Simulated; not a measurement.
# How far is this HfSi2O6 from the hull?

The calculation used DFT PBE, scalar-relativistic, plane waves, PAW. Settings: cutoff 420 eV, Γ-centred meshes spaced at most about 0.3 Å⁻¹ (2π included), Gaussian smearing. No spin polarisation.

The zero of energy is the elements' standard structures at the same level (O₂ as a molecule); no fitted shifts are applied.

These are static total energies at zero pressure. Spin–orbit coupling, which can matter for Hf, is left out.

The competitors are the elements and 10 reference phases of this chemical system (from databases or known types, among them Hf2Si, Hf3Si2, Hf5Si3, HfO2, HfSi, HfSi2, HfSiO4, Si3O), relaxed at the same level; some compounds that the Crystallography Open Database lists (SiO3) aren't among them, so the margin is a lower bound.

The candidate was reached from: a relaxed cell, shaken at random and relaxed again.

```cif
data_structure
_symmetry_space_group_name_H-M 'P 1'
_symmetry_Int_Tables_number 1
_cell_length_a 5.5529
_cell_length_b 5.5529
_cell_length_c 5.8841
_cell_angle_alpha 91.504
_cell_angle_beta 91.504
_cell_angle_gamma 53.685
_cell_volume 146.13
loop_
_atom_site_label
_atom_site_type_symbol
_atom_site_fract_x
_atom_site_fract_y
_atom_site_fract_z
_atom_site_occupancy
Hf1 Hf 0.54147 0.45853 0.00000 1
Si1 Si 0.98674 0.51939 0.65518 1
Si2 Si 0.48061 0.01326 0.34482 1
O1 O 0.15517 0.30512 0.43168 1
O2 O 0.42969 0.79133 0.20239 1
O3 O 0.20867 0.57031 0.79761 1
O4 O 0.69488 0.84483 0.56832 1
O5 O 0.62911 0.12532 0.18253 1
O6 O 0.87468 0.37089 0.81747 1
```

Task: Is it stable, and against what?

Result: Not stable. Its formation energy is -2.936 eV/atom. The lowest competing mixture at this composition is this:

```csv
phase,space group,source,share of atoms,ΔE_f (eV/atom)
SiO2,I-42d (No. 122),COD,0.3333,-2.786
HfSiO4,I4_1/amd (No. 141),COD,0.6667,-3.138
```

The mixture lies at -3.021 eV/atom, and the candidate lies at least 85 meV/atom above it. The candidate matches no cell in the subsets of the Crystallography Open Database and the Materials Project at hand. Checks: phonons real on a 2×2×1 q mesh, imaginary between its points (to 87i cm⁻¹, which can come from the interpolation).
